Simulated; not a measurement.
TlI:
```xyz
4
Lattice="2.3775 -6.7480 0.0000 2.3775 6.7480 0.0000 0.0000 0.0000 5.2918" Properties=species:S:1:pos:R:3 pbc="T T T"
Tl     2.3775     1.5855     3.9688
Tl     2.3775    -1.5855     1.3229
I      2.3775     4.9503     3.9688
I      2.3775    -4.9503     1.3229
```

Relaxed with PBE. Special points in fractions of this cell's reciprocal vectors: Γ (0.000, 0.000, 0.000); Y (-0.500, 0.500, 0.000); C0 (-0.281, 0.719, 0.000); Σ0 (0.281, 0.281, 0.000); Z (0.000, 0.000, 0.500); A0 (0.281, 0.281, 0.500); E0 (-0.281, 0.719, 0.500); T (-0.500, 0.500, 0.500); S (0.000, 0.500, 0.000); R (0.000, 0.500, 0.500).

Problem. List the band energies nearest the valence-band maximum at these points for PBE (plane waves, PAW).

Solution. In eV from the valence-band maximum; about four levels below and three above (degenerate sets whole), none deeper than 8.9 eV; points with the same levels are listed once.

| k | below | above |
|---|---|---|
| Γ | -1.11 -1.03 -1.01 -0.57 | 4.48 5.04 5.08 |
| Y | -1.40 -0.77 -0.72 -0.55 | 2.75 4.36 4.54 |
| C0 | -0.91 -0.81 -0.47 -0.22 | 2.35 2.71 2.82 |
| Z | -0.73 -0.73 -0.05 -0.05 | 2.94 2.94 3.87 3.87 |
| A0 | -1.58 -1.58 -0.83 -0.83 | 3.66 3.66 5.29 5.29 |
| T | -0.69 -0.69 -0.06 -0.06 | 2.25 2.25 4.19 4.19 |
| S | -1.00 -0.83 -0.60 -0.18 | 2.61 2.72 2.85 |
| R | -1.92 -1.92 -0.78 -0.78 | 3.84 3.84 5.02 5.02 |

Space group Cmcm. The first step of the workflow began from a Materials Project structure, measured or hypothetical; the Crystallography Open Database files this formula in space group No. 63, but the cells were not matched. Its standing as an ambient phase is unchecked. The cell was relaxed with PBE under the symmetry of its start; whether a distortion lowers the energy is not shown. A crystal of weakly bound layers computed without a dispersion correction: the cell and the soft elastic constants depend strongly on that. Scalar-relativistic: spin–orbit coupling is off unless named, which matters more the heavier the elements.

Potentials: the later of the program's two PAW sets.
